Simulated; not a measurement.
## NbP, first-principles data

NbP:
```
NbP
1.0
    3.33457     0.00000     0.00000
   -1.66728     2.88782     0.00000
    0.00000     0.00000     3.32676
Nb P
1 1
Direct
  0.00000   0.00000   0.00000
  0.66667   0.33333   0.50000
```

Space group P-6m2 (No. 187); conventional cell a = b = 3.3346 Å, c = 3.3268 Å, α = β = 90.00°, γ = 120.00°.

Method: DFT-r²SCAN with PAW potentials. Structure relaxed to zero pressure with the same functional. Other levels are named where they apply.

### Cell and energy

```json
{
 "volume_per_atom": "16.02 Å³",
 "density": "6.42 g/cm³",
 "Formation energy from the elements (no fitted shifts)": "-1.10 eV/atom"
}
```

### Electronic structure

```json
{
 "electronic_character": "metallic (no gap)",
 "Density of states at the Fermi level": "0.18 states/eV per atom (mean over ±0.08 eV)",
 "Gap with spin–orbit coupling": "none (metallic)"
}
```

### Mechanics

```json
{
  "Bulk modulus (Birch–Murnaghan fit)": "1870 kbar",
  "Pressure derivative B′": "4.1",
  "Elastic constants (relaxed ions, GPa)": "C11 = 276, C12 = 113, C13 = 145, C33 = 406, C44 = 183",
  "mechanical_stability": "stable (all eigenvalues of C positive)",
  "hill_bulk_and_shear_moduli": "191 and 118 GPa",
  "Young's modulus": "294 GPa",
  "Poisson's ratio": "0.24",
  "debye_temperature_from_the_elastic_constants": "562 K"
}
```

### Phonons

```json
{
  "highest_zone_centre_frequency": "367 cm^-1",
  "zone_centre_stability": "no imaginary mode at Γ"
}
```

### Charges

```json
{
  "bader_charges": "Nb +1.23, P -1.23 e"
}
```

A made-up cell: these elements were put on the sites of a structure type; neither database checked (COD, Materials Project) lists it. COD files the formula under space group No. 141, so this cell is another polymorph or a model. Its standing as an ambient phase is unchecked. The r²SCAN relaxation kept the symmetry of its start. The run is not spin-polarised. As this level gives no gap, shear constants depend on the k-mesh and smearing (Fermi–Dirac, 0.1 eV here). As this level gives no gap, phonon frequencies hold no LO–TO term and depend on the k-mesh and smearing (Fermi–Dirac, 0.1 eV here). The references are the lowest solids computed at this level, not always the standard phases. Spin–orbit coupling is left out wherever it is not named.

Potentials: the later of the program's two PAW sets.
